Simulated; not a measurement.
La (hcp (Mg type), P6_3/mmc) under volume change, the unnamed program at the LDA level (PAW), shape and atoms relaxed at each volume.

```tsv
V (Å³/atom)	E − E(relaxed) (meV/atom)	P (GPa)
29.723	23.4	2.75
30.702	9.9	1.70
31.682	2.4	0.79
32.662	0.0	0.00
33.642	2.3	-0.76
34.622	9.2	-1.49
35.602	20.4	-2.18
```

Question: What does a third-order Birch–Murnaghan fit give for V₀, B₀ and B′?

Answer: V₀ = 32.64 Å³/atom, B₀ = 26.9 GPa, B′ = 1.8.

The workflow started from an entry of the Crystallography Open Database (COD). Its sites differ from those of the usual phase in this space group: another stacking or structure type. The LDA relaxation kept the symmetry of its start; its stability against distortions is not shown here. Spin–orbit coupling is left out wherever it is not named.

Potentials: the earlier of the program's two PAW sets. The files were generated under PBE; for other functionals the program regenerates the frozen cores, and for LDA and PBEsol the local potential too.
